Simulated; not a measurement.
Be12Mo:
```
Be12Mo
1.0
   -3.59093     3.59093     2.09061
    3.59093    -3.59093     2.09061
    3.59093     3.59093    -2.09061
Mo Be
1 12
Cartesian
  0.00000   0.00000   0.00000
  1.79546   1.79546   1.04531
  1.79546   1.79546  -1.04531
 -1.79546   1.79546   1.04531
  1.79546  -1.79546   1.04531
  2.51574   0.00000   0.00000
  4.66611   0.00000   0.00000
  0.00000   2.51574   0.00000
  0.00000   4.66611   0.00000
  2.07742   3.59093   0.00000
  1.51350   0.00000   2.09061
  3.59093   2.07742   0.00000
  0.00000   1.51350   2.09061
```

Relaxed with PBEsol. Special points in fractions of this cell's reciprocal vectors: Γ (0.000, 0.000, 0.000); X (0.000, 0.000, 0.500); M (-0.500, 0.500, 0.500); Z (0.335, 0.335, -0.335); Z0 (-0.335, 0.665, 0.335); P (0.250, 0.250, 0.250); N (0.000, 0.500, 0.000).

Task: List the band energies nearest the Fermi level at these points for PBEsol (plane waves, PAW).

Result: In eV from the Fermi level; about four levels below and three above (degenerate sets whole), none deeper than 8.9 eV; points with the same levels are listed once.

```csv
k,below,above
Γ,-2.73 -2.73 -1.57 -0.32,0.58 2.38 2.38
X,-1.11 -1.06 -0.17 -0.12,0.28 0.44 3.41
M,-3.07 -3.07 -2.36 -2.27 -2.25,0.78 0.78 1.74 1.74
Z,-1.56 -1.56 -1.36 -0.54,0.77 2.03 2.03
P,-1.17 -0.58 -0.54 -0.54,0.84 2.63 2.63
N,-2.44 -2.10 -0.85 -0.06,0.21 0.34 2.28
```

Space group I4/mmm. The start of the workflow was typed in or built on a structure type; neither database checked (COD, Materials Project) lists it. Its standing as an ambient phase is unchecked. The PBEsol relaxation kept the symmetry of its start; whether a distortion lowers the energy is not shown. No spin polarisation was allowed. Spin–orbit coupling is left out wherever it is not named.

Potentials: the earlier of the program's two PAW sets. The files were generated under PBE; for other functionals the program regenerates the frozen cores, and for LDA and PBEsol the local potential too.
